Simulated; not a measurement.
C in space group Fd-3m (No. 227; C on 8b, C on 32e) at seven volumes, r²SCAN (plane waves, PAW), atoms relaxed at each in a fixed cubic cell. One row is withheld.

```tsv
V (Å³/atom)	P (GPa)	gap on the k-mesh (eV)
20.057	?	?
20.718	6.07	5.22
21.379	2.82	5.19
22.040	0.00	5.13
22.701	-2.45	5.06
23.363	-4.57	5.00
24.024	-6.40	4.95
```

Question: Fit the shown pressures and predict the withheld one.

Answer: P = (3/2)B₀(x^(7/2) − x^(5/2))[1 + (3/4)(B′ − 4)(x − 1)] with x = (V₀/V)^(2/3). Least squares on the six rows gives V₀ = 22.039 Å³/atom, B₀ = 87.4 GPa, B′ = 3.78. At V = 20.057, x = 1.0648 and P = 9.84 GPa. The run itself gave 9.82 GPa.

Question: Do the same for the gap.

Answer: A parabola in y = ln(V/V₀) gives E_g = 5.13 + (-1.8)y + (-3)y² eV; at y = -0.0942 that is 5.27 eV. The run gave 5.20 eV, so the parabola does not hold that far into compression; the edges may move to other bands or points.

The start of the workflow was typed in or built on a structure type. It is not diamond but a hypothetical carbon: a diamond net with a C≡C pair set into each bond. The cell was relaxed with r²SCAN under the symmetry of its start; whether a distortion lowers the energy is not shown.

Potentials: the later of the program's two PAW sets.
